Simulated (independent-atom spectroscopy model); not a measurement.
Calculated thin-foil intensities (RBEB ionisation, xraylib yields and rates) for an ideal detector. Only a fixed set of main lines is modelled (Kα, Kβ; from Sc Lℓ, Lη, Lα, Lβ1-4,6,15, Lγ1-3; from Gd Mα and Mβ, which are rough), and Siegbahn partners within 80 eV are merged at their weighted mean. Lines under 0.5 % are left out. Conditions: 200 keV beam, spectrum up to 20 keV.

**Question.** Every element of the compound shows at least one peak. Which elements are present, and in what ratio?

```tsv
energy (keV)	relative intensity
0.743	6.9
0.760	1.8
0.851	93.4
0.868	25.7
0.940	5.0
1.348	28.1
1.388	10.0
2.767	0.98
3.133	26.2
3.317	10.1
3.389	2.6
3.528	2.6
3.718	1.0
5.943	1.1
6.716	24.7
7.471	2.1
7.472	100.0
7.526	10.9
7.653	2.9
7.910	4.2
8.265	13.6
8.757	1.9
9.072	1.2
```

In this model the signal per atom, relative to the largest, is 0.889 for the peak at 7.472, 1.00 for the peak at 1.348, 0.933 for the peak at 3.133.

**Answer.** HoCdNi₄. Assignments: 0.743 Ni Lℓ, 0.760 Ni Lη, 0.851 Ni Lα1,2, 0.868 Ni Lβ1, 0.940 Ni Lβ3,4, 1.348 Ho Mα1,2, 1.388 Ho Mβ, 2.767 Cd Lℓ, 3.133 Cd Lα1,2, 3.317 Cd Lβ1, 3.389 Cd Lβ3,4, 3.528 Cd Lβ2,15, 3.718 Cd Lγ1, 5.943 Ho Lℓ, 6.716 Ho Lα1,2, 7.471 Ho Lβ4, 7.472 Ni Kα1,2, 7.526 Ho Lβ1, 7.653 Ho Lβ3, 7.910 Ho Lβ2,15, 8.265 Ni Kβ1,3, 8.757 Ho Lγ1, 9.072 Ho Lγ2,3. Intensity over signal per atom gives Ni 100.0/0.889 ≈ 110, Ho 28.1/1.00 ≈ 28, Cd 26.2/0.933 ≈ 28, in the ratio 4 : 1 : 1.
